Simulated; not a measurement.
CuCl:
```yaml
crystal:
  lattice:
    - [3.71737, 0.00000, 0.00000]
    - [-1.85869, 3.21934, 0.00000]
    - [0.00000, 0.00000, 6.18141]
  atoms:
    - { symbol: Cu, position: [0.33333, 0.66667, 0.00860] }
    - { symbol: Cu, position: [0.66667, 0.33333, 0.50860] }
    - { symbol: Cl, position: [0.33333, 0.66667, 0.37640] }
    - { symbol: Cl, position: [0.66667, 0.33333, 0.87640] }
```

Relaxed with PBEsol. Independent-particle spectrum: no excitons, no local fields, no scissors shift; 0.1 eV broadening; ε₁ of the summed bands alone.

Q: Tabulate the dielectric function from the unnamed program at the PBEsol level (PAW).

A: 

```csv
E (eV),ε₁ xx,ε₂ xx,ε₁ zz,ε₂ zz
0.0,5.58,0.00,5.85,0.00
0.5,5.98,0.05,6.18,0.01
1.0,5.39,1.01,5.84,1.30
1.5,5.13,0.82,5.33,1.13
2.0,5.17,0.75,5.27,1.01
2.5,5.36,0.78,5.41,0.98
3.0,5.68,0.93,5.72,1.08
3.5,6.21,1.42,6.31,1.47
4.0,5.79,2.43,5.82,3.25
4.5,5.44,2.42,5.35,2.74
5.0,6.41,2.45,5.87,3.10
5.5,4.84,3.03,4.16,3.37
6.0,7.50,6.01,6.18,2.80
6.5,1.24,5.11,2.65,6.43
7.0,3.90,3.16,5.15,3.54
7.5,3.82,5.60,4.27,7.38
8.0,3.07,4.64,2.38,4.59
8.5,1.88,6.49,2.27,7.05
9.0,0.86,5.00,0.18,6.43
9.5,-1.24,5.18,-1.05,4.76
10.0,0.07,3.05,-0.46,3.92
10.5,1.79,4.34,0.93,2.87
11.0,-1.12,4.93,-2.48,4.79
11.5,-1.07,2.37,-0.30,2.04
12.0,0.45,3.54,0.52,4.48
```

Q: From ε at 2.5 eV (xx: 5.36 + 0.78i), find n, k, the normal reflectivity and the absorption coefficient.

A: n = 2.32, k = 0.168, R = 16 %, α = 2kE/ħc = 43000 cm⁻¹.

With all bands, ε∞ without local fields is 5.71 (xx = yy), 5.98 (zz).

Space group P6_3mc (wurtzite). The workflow started from an entry of the Crystallography Open Database (COD), which files this formula under 2 space groups. It is not the phase usual at ambient conditions (space group No. 216). Symmetry was held in the PBEsol relaxation; of distortions, only those at the zone centre were tested. No spin polarisation was allowed.

Potentials: the later of the program's two PAW sets.
